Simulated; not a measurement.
Input and command of a plane-wave DFT calculation:

```yaml
crystal:
  lattice:
    - [3.8354642429, 2.2144063131, 2.6105305535]
    - [-3.8354642429, 2.2144063131, 2.6105305535]
    - [0.0, -4.4288126262, 2.6105305535]
  atoms:
    - { symbol: Rb, position: [0.0, 0.0, 0.0] }
    - { symbol: Ru, position: [0.5, 0.5, 0.5], spin: 1.0 }
    - { symbol: F, position: [0.9222, 0.2958, 0.1911] }
    - { symbol: F, position: [0.2958, 0.1911, 0.9222] }
    - { symbol: F, position: [0.1911, 0.9222, 0.2958] }
    - { symbol: F, position: [0.0778, 0.7042, 0.8089] }
    - { symbol: F, position: [0.7042, 0.8089, 0.0778] }
    - { symbol: F, position: [0.8089, 0.0778, 0.7042] }
basis:
  ecutwfc: 420
kpoints:
  mp_grid: { grid: [6, 6, 6] }
hamiltonian:
  xc: pbe
scf:
  occupations: { method: gaussian, width: 0.1 }
  lower_state_search: "off"
output:
  forces: true
  stress: true
  eigenvalues: true
  populations: true
magnetization:
  spin_polarized: true
```

```bash
dft run input.yaml --threads 1 --pin off --max-ram 2560MiB --backend cpu --events-out ev --progress --plain --runs-dir out
```

Processor: Arm Neoverse V1, 1 thread, on a host shared with other jobs.

**Question.** How long does it run, and how much memory does it take?

**Answer.** About 110 s on 1 thread of Arm Neoverse V1 (shared host), peak memory 0.58 GiB. It solves 42 bands at 40 k points (the mesh reduced by the symmetry that the task leaves, which can be less than the crystal's) with about 2589 plane waves, in 40 SCF iterations.
